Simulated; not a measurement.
In the unnamed program at the LDA level (PAW), ZnS in the trigonal phase (P3m1; Pearson symbol hP16) relaxes to a = 3.742 Å, c = 24.516 Å. Zn on 1b has 4 nearest neighbours from 2.29 Å (tetrahedral); Zn on 1a has 4 nearest neighbours from 2.29 Å (tetrahedral); Zn on 1c has 4 nearest neighbours from 2.29 Å (tetrahedral); Zn on 1c has 4 nearest neighbours from 2.29 Å (tetrahedral). Against the elements it lies at -81 kJ/mol of atoms, with no fitted shifts.

It is gapped at this level: 2.16 eV (direct). The valence maximum lies at Γ and the conduction minimum at Γ. The electron mass is 0.16, 0.17, 0.17 mₑ (principal values).

The phonon dispersion is stable (no imaginary branch).

The workflow started from a Materials Project entry (that database holds measured and hypothetical structures alike); the Crystallography Open Database files this formula in space group No. 156, but the cells were not matched. It is not the phase usual at ambient conditions (space group No. 186, 216). The cell was relaxed with LDA under the symmetry of its start. The references are the lowest solids computed at this level, not always the standard phases.

Potentials: the later of the program's two PAW sets.
